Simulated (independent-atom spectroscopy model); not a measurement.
X-ray reflectivity of Fe / La₂O₃ / HfN / ZrN / SiO₂

Calculated: specular X-ray reflectivity by Parratt recursion with Névot-Croce roughness and Henke factors; no beam divergence or background; θ is the grazing angle of incidence, not 2θ. Photon energy 6930.3 eV; layers from the top.

| layer | density (g/cm³) | thickness (nm) | roughness of its top (nm) |
| --- | --- | --- | --- |
| Fe | 7.62 | 7.47 | 0.83 |
| La₂O₃ | 6.21 | 18.2 | 0.9 |
| HfN | 12.81 | 24.5 | 0.87 |
| ZrN | 7.08 | 6.53 | 0.36 |
| SiO₂ | 2.2 | substrate | 0.17 |

(θ (°), log₁₀ R): (0.070, 0.00), (0.090, -0.01), (0.110, -0.01), (0.130, -0.01), (0.150, -0.01), (0.170, -0.01), (0.190, -0.01), (0.210, -0.02), (0.230, -0.02), (0.250, -0.02), (0.270, -0.03), (0.290, -0.03), (0.310, -0.04), (0.330, -0.05), (0.350, -0.07), (0.370, -0.12), (0.390, -0.22), (0.410, -0.38), (0.430, -0.41), (0.450, -0.37), (0.470, -0.47), (0.490, -0.89), (0.510, -1.97), (0.530, -1.01), (0.550, -0.85), (0.570, -0.96), (0.590, -1.16), (0.610, -1.51), (0.630, -2.44), (0.650, -2.59), (0.670, -1.97), (0.690, -2.01), (0.710, -1.98), (0.730, -1.79), (0.750, -1.88), (0.770, -2.49), (0.790, -3.31), (0.810, -2.51), (0.830, -2.68), (0.850, -2.94), (0.870, -2.21), (0.890, -1.97), (0.910, -2.12), (0.930, -2.79), (0.950, -3.79), (0.970, -2.77), (0.990, -2.86), (1.010, -3.83), (1.030, -2.91), (1.050, -2.45), (1.070, -2.42), (1.090, -2.71), (1.110, -3.31), (1.130, -3.46), (1.150, -3.36), (1.170, -3.81), (1.190, -4.44), (1.210, -3.53), (1.230, -3.32), (1.250, -3.38)

The reflectivity stays below one half from 0.41° on. Away from its ends the grid shows 10 minima deeper than 0.02 in log₁₀ R, and log₁₀ R is -3.4 at 1.25°.
